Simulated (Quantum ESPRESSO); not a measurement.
**Quadrupole interaction in LaAlH6 (changed cell)**

```yaml
crystal:
  lattice:
    - [3.24171, 1.87160, 2.11810]
    - [-3.24171, 1.87160, 2.11810]
    - [0.00000, -3.74320, 2.11810]
  atoms:
    - { symbol: La, position: [0.50000, 0.50000, 0.50000] }
    - { symbol: Al, position: [0.00000, 0.00000, 0.00000] }
    - { symbol: H, position: [0.93912, 0.29380, 0.29380] }
    - { symbol: H, position: [0.06088, 0.70620, 0.70620] }
    - { symbol: H, position: [0.29380, 0.93912, 0.29380] }
    - { symbol: H, position: [0.70620, 0.06088, 0.70620] }
    - { symbol: H, position: [0.29380, 0.29380, 0.93912] }
    - { symbol: H, position: [0.70620, 0.70620, 0.06088] }
```
The cell was made here from a computed Materials Project entry: strained by +1 % along the unique axis and by -0.5 % across it, atoms relaxed (PBE without dispersion, pw.x of a modified build of Quantum ESPRESSO, symmetry kept). The parent is LaAlH6 in R-3m; whether this form has been observed was not checked. Stability against distortions was not tested. The run has no spin polarisation.

Convention: |Vzz| is the largest principal value, η_Q = (Vxx − Vyy)/Vzz, |C_Q| = |eQVzz/h|. Cores are frozen. Against all-electron runs on small test molecules, this scheme's |Vzz| missed by −7 % on Al, −3 to +1 % on H. La had no test against all-electron runs. Spin–orbit coupling is left out, a limit on La. Static lattice: thermal averaging is not included.

Quadrupole moments taken as inputs (sizes, barn, from the tables of PySCF and pymatgen): ¹³⁹La 0.2, ²⁷Al 0.1466, ²H 0.00286.

Problem. What do the calculations give at each independent site (field gradients by PBE PAW (JTH datasets; density from pw.x of Quantum ESPRESSO, gradients reconstructed from it by a script), 30 Ha, k-mesh 5×5×5 through Γ)?

Solution. 
| site | site symmetry | Vzz (a.u.) | η_Q | ∣C_Q∣ (MHz) |
|---|---|---|---|---|
| La (atom 1) | -3m | 0.231 | 0.00 | 10.9 (¹³⁹La) |
| Al (atom 2) | -3m | -0.205 | 0.00 | 7.05 (²⁷Al) |
| H (atoms 3, 4, 5, 6, 7, 8) | m | 0.068 | 0.68 | 0.046 (²H) |
